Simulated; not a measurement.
# Sb₂Se₃ (P2_1/m) at 2 levels of theory

One geometry, relaxed with PBE; plane waves with PAW potentials, scalar-relativistic. No spin polarisation. Gaps are the least over mesh and band path; pressure is positive in compression.

```cif
data_structure
_symmetry_space_group_name_H-M 'P2_1/m'
_symmetry_Int_Tables_number 11
_cell_length_a 7.5200
_cell_length_b 4.0617
_cell_length_c 10.2157
_cell_angle_alpha 90.000
_cell_angle_beta 90.478
_cell_angle_gamma 90.000
_cell_volume 312.02
loop_
_atom_site_label
_atom_site_type_symbol
_atom_site_symmetry_multiplicity
_atom_site_Wyckoff_symbol
_atom_site_fract_x
_atom_site_fract_y
_atom_site_fract_z
_atom_site_occupancy
Sb1 Sb 2 e 0.24582 0.75000 0.97901 1
Sb2 Sb 2 e 0.08773 0.25000 0.64852 1
Se1 Se 2 e 0.93874 0.75000 0.83478 1
Se2 Se 2 e 0.40396 0.25000 0.83560 1
Se3 Se 2 e 0.23026 0.75000 0.49085 1
```

```json
{"level": "PBE", "cutoff (eV)": "420", "k mesh": "6×10×4", "gap (eV)": "0.58", "pressure (GPa)": "0.0"}
```

Problem. What comes out on the same cell with r2SCAN?

Solution.
```tsv
level	cutoff (eV)	k mesh	gap (eV)	pressure (GPa)
r2SCAN	500	6×10×4	0.74	-1.1
```

Spin-orbit coupling matters for the bands of heavy elements and is left out.

It was reached by relaxing an invented guess, and it needn't be the stable form of this composition.

Wall-clock times with 10 atoms in the input, where recorded: PBE cell relaxation (2 runs), 44 s to 7.4 min each; PBE single point, 6.5 min; r2SCAN single point, 9.5 min. They ran on one thread of Intel Xeon 6975P-C (Granite Rapids). This isn't a like-for-like benchmark. The hosts were shared with other jobs. The program was a development build.
